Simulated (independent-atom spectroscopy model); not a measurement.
# YbP₂Ru₂: photoelectron survey

Material: YbP₂Ru₂, density 9.126 g/cm³ (from a DFT-relaxed cell). Simulated without chemical shifts from Dirac-Slater cross sections, dipole angular factors and TPP-2M paths; analyser transmission is flat. The TPP-2M gap parameter is set to 0, which shortens the paths if the solid is an insulator. The tabulated P 2p energy lies about 5 eV above that of elemental phosphorus, near the values of phosphates. At this photon energy non-dipole terms are ignored and TPP-2M is extrapolated. Listed are full shells bound by more than 14 eV, with kinetic energy above 150 eV and area above 1 % of the strongest (a doublet is listed only if both partners pass the cuts on binding and kinetic energy, and then whole if its stronger partner passes 1 %); Auger lines and the 2s levels of N, O and F are left out, and shallow levels are bands in real solids.

Conditions: photon energy 2984.3 eV, 60° between source and analyser.

```
binding energy (eV)  assignment  relative intensity
               24.1    Yb 5p3/2                 2.9
               30.3    Yb 5p1/2                 1.5
               43.2    Ru 4p3/2                 7.7
               46.3    Ru 4p1/2                 4.2
               52.0       Yb 5s                 1.6
               75.0       Ru 4s                 4.9
              135.3     P 2p3/2                 2.4
              136.2     P 2p1/2                 1.2
              182.4    Yb 4d5/2                25.3
              189.3        P 2s                 7.6
              191.2    Yb 4d3/2                18.2
              280.0    Ru 3d5/2                23.5
              284.2    Ru 3d3/2                16.5
              339.7    Yb 4p3/2                21.2
              388.7    Yb 4p1/2                10.5
              461.5    Ru 3p3/2                45.5
              480.5       Yb 4s                 8.5
              483.3    Ru 3p1/2                24.0
              586.1       Ru 3s                22.4
             1528.0    Yb 3d5/2               100.0
             1576.0    Yb 3d3/2                69.4
             1950.0    Yb 3p3/2                43.8
             2145.5        P 1s                51.5
             2173.0    Yb 3p1/2                16.7
             2398.0       Yb 3s                 9.4
```
